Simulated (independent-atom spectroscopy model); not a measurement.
## X-ray fluorescence of Ba₃TiFe₂O₉

Material: Ba₃TiFe₂O₉, density 5.83 g/cm³ (from a DFT-relaxed cell). Calculated with the Sherman equation for a thick sample under monochromatic light: primary fluorescence only, ideal detector. Only a fixed set of main lines is modelled (Kα, Kβ; from Sc Lℓ, Lη, Lα, Lβ1-4,6,15, Lγ1-3; from Gd Mα and Mβ, which are rough), and Siegbahn partners within 80 eV are merged at their weighted mean. Lines under 1 keV or 0.3 % are left out.

Conditions: 59.54 keV photons, incidence 45°, take-off 45° from the surface.

```csv
energy (keV),assignment,relative intensity,depth (μm)
4.465,"Ba Lα1,2",0.54,5.0
4.827,Ba Lβ1,0.34,6.1
31.817,Ba Kα2,53.3,100
32.194,Ba Kα1,100.0,110
36.353,"Ba Kβ1,3",34.6,130
37.257,Ba Kβ2,7.6,130
```

The depth is the 1/e sampling depth of each line in this geometry.

No peak is listed for Ti, Fe, O: its lines are not excited, lie outside the range or fall under the cut.
